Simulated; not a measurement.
TlCl$_{3}$ in space group C2/m (No. 12; Tl on 4g, Cl on 8j, Cl on 4i) at seven volumes, LDA (plane waves, PAW), shape and atoms relaxed at each. One row is withheld.

```
V (Å³/atom)  P (GPa)  gap on the k-mesh (eV)
-----------  -------  ----------------------
23.790          2.05                    1.93
24.574          1.22                    1.98
25.358          0.51                    2.00
26.143          0.00                    2.03
26.927         -0.39                    2.05
27.711         -0.66                    2.09
28.495             ?                       ?
```

Q: Fit the shown pressures and predict the withheld one.

A: Third-order Birch–Murnaghan: P = (3/2)B₀(x^(7/2) − x^(5/2))[1 + (3/4)(B′ − 4)(x − 1)] with x = (V₀/V)^(2/3). Least squares on the six rows gives V₀ = 26.154 Å³/atom, B₀ = 14.83 GPa, B′ = 8.39. At V = 28.495, x = 0.9445 and P = -0.88 GPa. The run itself gave -0.84 GPa.

Q: Do the same for the gap.

A: A parabola in y = ln(V/V₀) gives E_g = 2.03 + (1.0)y + (-1)y² eV; at y = 0.0857 that is 2.11 eV. The run gave 2.13 eV.

The first step of the workflow began from a Materials Project structure, measured or hypothetical; the Crystallography Open Database copy checked does not list it. Whether it is the stable phase at ambient conditions was not checked. The LDA relaxation kept the symmetry of its start; its stability against distortions is not shown here. A crystal of weakly bound layers computed without a dispersion correction: the cell and the soft elastic constants depend strongly on that. Scalar-relativistic: spin–orbit coupling is off unless named, which matters more the heavier the elements.

Potentials: the later of the program's two PAW sets.
